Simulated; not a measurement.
## Li₃LaTe and its competing phases

Level of theory: DFT PBE, scalar-relativistic, plane waves, PAW. Settings: cutoff 420 eV, Γ-centred meshes spaced at most about 0.3 Å⁻¹, and about 0.25 Å⁻¹ or finer for metals (2π included), Gaussian smearing. No spin polarisation.

Energies over the elements count from the elements' standard structures at the same level, with no fitted energy shifts.

All energies are static (0 K, no zero-point motion). These runs have no spin–orbit coupling, which can matter for Te. In LaTe Fm-3m an odd number of electrons in the primitive cell allows no gap without spin; a larger cell or a magnetic state could open one. The reference form of Te is held partly by dispersion forces, which this level lacks.

The competitors are the elements and 7 reference phases of this chemical system (from databases or known types, among them La2Te3, La3Te4, LaTe, LaTe2, LaTe3), relaxed at the same level; some compounds that the Crystallography Open Database lists aren't among them, so the margin is a lower bound.

The candidate was reached from: SmSi3Rh type (I4mm).

```cif
data_structure
_symmetry_space_group_name_H-M 'I4mm'
_symmetry_Int_Tables_number 107
_cell_length_a 4.3665
_cell_length_b 4.3665
_cell_length_c 12.8299
_cell_angle_alpha 90.000
_cell_angle_beta 90.000
_cell_angle_gamma 90.000
_cell_volume 244.62
loop_
_atom_site_label
_atom_site_type_symbol
_atom_site_symmetry_multiplicity
_atom_site_Wyckoff_symbol
_atom_site_fract_x
_atom_site_fract_y
_atom_site_fract_z
_atom_site_occupancy
Li1 Li 2 a 0.00000 0.00000 0.40890 1
Li2 Li 4 b 0.50000 0.00000 0.26669 1
La1 La 2 a 0.00000 0.00000 0.03077 1
Te1 Te 2 a 0.50000 0.50000 0.12095 1
```

Q: Is it stable, and against what?

A: Not stable. Its formation energy is -0.573 eV/atom. The lowest competing mixture at this composition is this:

```
phase      space group             source  share of atoms  ΔE_f (eV/atom)
   Li                -            element          0.6000         -0.0036
 LaTe  Fm-3m (No. 225)  Materials Project          0.4000          -1.589
```

The lowest database cell of Li (-0.0036) lies slightly below the reference, hence the non-zero entry.

The mixture lies at -0.638 eV/atom, and the candidate lies at least 65 meV/atom above it. The candidate matches no cell in the subsets of the Crystallography Open Database and the Materials Project at hand. Whether it is a true minimum wasn't tested by phonons.
